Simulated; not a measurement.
# zincblende-structured FrI

Computed with an electronic-structure code (plane waves, PAW, 600 eV cutoff): PBEsol, scalar-relativistic, no spin polarisation, 6×6×6 k-mesh, Gaussian smearing of 0.05 eV. The datasets are the program's generated set soft_2.

```cif
data_structure
_symmetry_space_group_name_H-M 'F-43m'
_symmetry_Int_Tables_number 216
_cell_length_a 8.7034
_cell_length_b 8.7034
_cell_length_c 8.7034
_cell_angle_alpha 90.000
_cell_angle_beta 90.000
_cell_angle_gamma 90.000
_cell_volume 659.28
loop_
_atom_site_label
_atom_site_type_symbol
_atom_site_symmetry_multiplicity
_atom_site_Wyckoff_symbol
_atom_site_fract_x
_atom_site_fract_y
_atom_site_fract_z
_atom_site_occupancy
Fr1 Fr 4 a 0.00000 0.00000 0.00000 1
I1 I 4 d 0.25000 0.25000 0.75000 1
```

The structure was built from a prototype; whether the compound forms in it isn't claimed.

The cell above was scaled in volume, its shape and atoms being fixed by the lattice's symmetry. Energies are counted from the cell above.

| V (Å³/atom) | ΔE (meV/atom) | P (GPa) | gap on the mesh (eV) |
| --- | --- | --- | --- |
| 79.11 | 2.9 | 0.29 | 3.55 |
| 80.76 | 0.7 | 0.14 | 3.54 |
| 82.41 | 0.0 | 0.01 | 3.53 |
| 84.06 | 0.6 | -0.11 | 3.52 |
| 85.71 | ? | ? | ? |

Question: Fill in the withheld row.

Answer: ΔE (meV/atom): 2.3, P (GPa): -0.22, gap on the mesh (eV): 3.51.

Question: What do the points give for the equilibrium volume, the bulk modulus and its pressure derivative (third-order Birch–Murnaghan)?

Answer: V0 = 82.48 Å³/atom, B0 = 6.2 GPa, B0′ = 5.0.

B0·V0 = 6.2 GPa × 82.48 Å³ = 3.18 eV/atom sets the scale: near the minimum ΔE ≈ ½ B0 V0 x², with x = V/V0 − 1, and a pressure of 0.06 GPa squeezes the volume by about 1 %. At the ends of the curve: x = −4.1 % predicts 2.6 meV/atom and the run gives 2.9; x = +3.9 % predicts 2.4 meV/atom and the run gives 2.3. Compression costs more and expansion less than the parabola says, since the crystal stiffens as it shrinks; B0′ measures that.

Semilocal functionals underestimate band gaps, commonly by a third or more. For elements this heavy, spin–orbit coupling would shift levels and gaps; it isn't included here. The program warned that the potential is rough where the density is thin (voids or gaps), so long spacings are poorly fixed.

Timing: 5 of the runs behind this (PBEsol single point; inputs of 2 atoms) needed 3.4 to 14 s of wall time each (median 3.8 s), on 4 threads of Intel Xeon Platinum 8488C (Sapphire Rapids). Launch command: `dft run input.yaml --threads 4 --pin off --max-ram 4096MiB --backend cpu --events-out ev --progress --plain --runs-dir out`. The hosts were shared, so the times are rough. The program was a development build.
